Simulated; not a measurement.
**A decomposition energy, worked out: TiBH**

Level of theory: DFT PBE, scalar-relativistic, plane waves, PAW. All cells share a 420 eV cutoff and Γ-centred k meshes spaced at most about 0.3 Å⁻¹ (about 0.25 or finer for metals, 2π included). No spin polarisation.

The zero of energy is the elements' standard structures at the same level (H₂ as a molecule); no fitted shifts are applied.

Temperature and zero-point effects are left out. With hydrogen, zero-point motion can shift formation energies by some tens of meV/atom.

A trial structure of TiBH (reached from: random cell; relaxed: space group P6/mmm (No. 191), a = 3.052 Å, c = 5.818 Å) has a formation energy of -0.470 eV/atom. It holds B–B nets (shortest 1.76 Å). At its composition the lowest mixture among the elements and 10 reference phases computed alike (known compounds that weren't computed, and may change it: B3H4, B3H5) consists of these:

```csv
phase,source,ΔE_f (eV/atom)
TiB2 (P6/mmm),COD,-1.067
TiH2 (I4/mmm),Materials Project,-0.494
```

Question: Write the balanced decomposition and find its energy per atom, per formula unit and per mole of formula units.

Answer: Balancing Ti, B and H gives 2 TiBH → TiB2 + TiH2. The left side holds 6 atoms, and the products take 3/6 (TiB2) and 3/6 (TiH2) of them. The mixture therefore lies at 3/6 × (-1.067) + 3/6 × (-0.494) = -0.781 eV/atom. The reaction energy is -0.781 − (-0.470) = -0.311 eV/atom. Times 3 atoms that is -0.933 eV per TiBH, and times 96.485 it is -90 kJ per mole of TiBH. Decomposition is downhill, so the trial structure is unstable against this mixture.
